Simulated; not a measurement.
NaSbF6 with carbon replacing Sb — gradients around a point defect

Defect: carbon replacing Sb, cell charge -1, 32 atoms; a cell of NaSbF6 (space group Pa-3) built from an entry of the Crystallography Open Database (COD), with the ions relaxed around the defect (PBE, within the symmetry of the start).

```cif
data_Na4Sb3CF24
_symmetry_space_group_name_H-M 'R-3:H'
_symmetry_Int_Tables_number 148
_cell_length_a 11.5683
_cell_length_b 11.5683
_cell_length_c 14.1682
_cell_angle_alpha 90.000
_cell_angle_beta 90.000
_cell_angle_gamma 120.000
loop_
_atom_site_label
_atom_site_type_symbol
_atom_site_symmetry_multiplicity
_atom_site_Wyckoff_symbol
_atom_site_fract_x
_atom_site_fract_y
_atom_site_fract_z
Na1 Na 3 b 0.0000 0.0000 0.5000
Na2 Na 9 d 0.8333 0.1667 0.1667
C C 3 a 0.0000 0.0000 0.0000
Sb Sb 9 e 0.1667 0.8333 0.3333
F9 F 18 f 0.5990 0.2036 0.3982
F10 F 18 f 0.7381 0.0348 0.7610
F11 F 18 f 0.9611 0.8161 0.5928
F12 F 18 f 0.7824 0.9979 0.2711
```

One atom of each set is listed; the run and its k-mesh use a cell of 32 atoms with edges of 8.18, 8.18, 8.18 Å.

All values are calculated (DFT, PBE, plane waves and PAW, scalar-relativistic, 420 eV cutoff, Γ-centred 3×3×3 k-points, Fermi–Dirac smearing 0.01 eV, cell charge -1), not measured.

Conventions: |V_zz| ≥ |V_yy| ≥ |V_xx|, η = (V_xx − V_yy)/V_zz, C_Q = eQV_zz/h.

Moments used: Q(23Na) = 104.0 mb; Q(121Sb) = -543.0 mb. A dash for C_Q marks nuclei without such a moment.

The last gradient column comes from a run on the pure host: its own cell of 32 atoms at the same lattice, PBE, 3×3×3 k-points, ions relaxed with PBE. Its pressure is 4 GPa.

(1) What gradients do the nuclei at and around the defect feel?

## Answers

(1) The run is not spin-polarised.

```json
{"site": "C", "atoms alike": "1", "distance (Å)": "0.00", "V_zz (10²¹ V/m²)": "<0.005", "η": "–", "C_Q (MHz)": "–", "V_zz (η) in the pure host": "Sb 0.067 (0.00)"}
{"site": "F9", "atoms alike": "6", "distance (Å)": "1.59", "V_zz (10²¹ V/m²)": "25.8", "η": "0.00", "C_Q (MHz)": "–", "V_zz (η) in the pure host": "16.28 (0.00)"}
{"site": "Na2", "atoms alike": "3", "distance (Å)": "4.09", "V_zz (10²¹ V/m²)": "0.14", "η": "0.68", "C_Q (MHz)": "0.342", "V_zz (η) in the pure host": "0.045 (0.00)"}
{"site": "F12", "atoms alike": "6", "distance (Å)": "4.59", "V_zz (10²¹ V/m²)": "16.87", "η": "0.06", "C_Q (MHz)": "–", "V_zz (η) in the pure host": "16.28 (0.00)"}
{"site": "F10", "atoms alike": "6", "distance (Å)": "4.68", "V_zz (10²¹ V/m²)": "16.88", "η": "0.06", "C_Q (MHz)": "–", "V_zz (η) in the pure host": "16.28 (0.00)"}
{"site": "F11", "atoms alike": "6", "distance (Å)": "5.48", "V_zz (10²¹ V/m²)": "16.32", "η": "0.03", "C_Q (MHz)": "–", "V_zz (η) in the pure host": "16.28 (0.00)"}
{"site": "Sb", "atoms alike": "3", "distance (Å)": "5.78", "V_zz (10²¹ V/m²)": "2.58", "η": "0.13", "C_Q (MHz)": "-33.8", "V_zz (η) in the pure host": "0.067 (0.00)"}
{"site": "Na1", "atoms alike": "1", "distance (Å)": "7.08", "V_zz (10²¹ V/m²)": "0.066", "η": "0.00", "C_Q (MHz)": "0.165", "V_zz (η) in the pure host": "0.045 (0.00)"}
```

Against the pure host, among the host's own atoms, the gradient tensor moves most on F9 at 1.59 Å, by 9.55 along its most changed direction (V_zz from 16.28 to 25.8); on Na1, the farthest listed (7.08 Å), it moves by 0.02.

The impurity has 6 F at 1.59 Å, 6 Na at 4.09 Å.

The defect repeats with the cell of 32 atoms, so it feels its images. Na2, F12, F10, F11, Sb and Na1 lie about as near to a second image as to the first, so V_zz and η there (zeros too) aren't those beside a lone defect. The relaxation keeps the site symmetry -3 of the start, so the impurity can't leave its site; a start off the site could end lower. The symmetry of the start holds C at 1.59 Å from its nearest F, well beyond a usual C–F bond (about 1.3 Å). This is probably a saddle point: let free, the atom would likely move off the site and bind to fewer neighbours, so the values at and beside it aren't those of the real defect. A uniform background compensates the cell's charge. Without spin–orbit coupling (the program notes it for Sb) the gradients can shift by some per cent, and by up to a factor of two, as the program warns. With these PAW files V_zz is typically within 2 to 3 % of all-electron values, but misses above 10 % occur on Sb.

Run times: of two timed runs behind this (inputs of 32 atoms), the shorter took 1.8 min of wall time and the longer 20 min, on 1 to 4 threads of Arm Neoverse N1. Launch command of the longer: `dft run input.yaml --threads 1 --pin off --max-ram 3072MiB --backend cpu --events-out ev --progress --plain --runs-dir out`. The machines were shared with other jobs. The program was a development build.
